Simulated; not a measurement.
Input:

CaSe:
```cif
data_Ca4Se4
_chemical_formula_sum 'Ca4 Se4'
_space_group_name_H-M_alt 'Fm-3m'
_space_group_IT_number 225
_space_group_name_Hall '-F 4 2 3'
_cell_length_a 5.79081
_cell_length_b 5.79081
_cell_length_c 5.79081
_cell_angle_alpha 90.000
_cell_angle_beta 90.000
_cell_angle_gamma 90.000
loop_
_atom_site_label
_atom_site_type_symbol
_atom_site_symmetry_multiplicity
_atom_site_Wyckoff_symbol
_atom_site_fract_x
_atom_site_fract_y
_atom_site_fract_z
_atom_site_occupancy
Ca1 Ca 4 a 0.00000 0.00000 0.00000 1
Se1 Se 4 b 0.50000 0.50000 0.50000 1
```
(The calculation used a cell of 2 atoms; values per cell refer to that cell.)

This is the LDA-relaxed structure.

**Question.** All from DFT-LDA with PAW potentials, unless another level is named. Give the Born charges (a third of the trace).

**Answer.** Ca +2.35, Se -2.35 e.

**Question.** And the electronic dielectric constant ε∞ (DFPT)?

**Answer.** 6.02.

**Question.** Give the static dielectric constant ε0 (ions relaxed, cell fixed).

**Answer.** 11.8.

Symmetry was held in the LDA relaxation; phonons on a q-mesh show no instability. Scalar-relativistic: spin–orbit coupling is off unless named, which matters more the heavier the elements.

Potentials: the later of the program's two PAW sets.
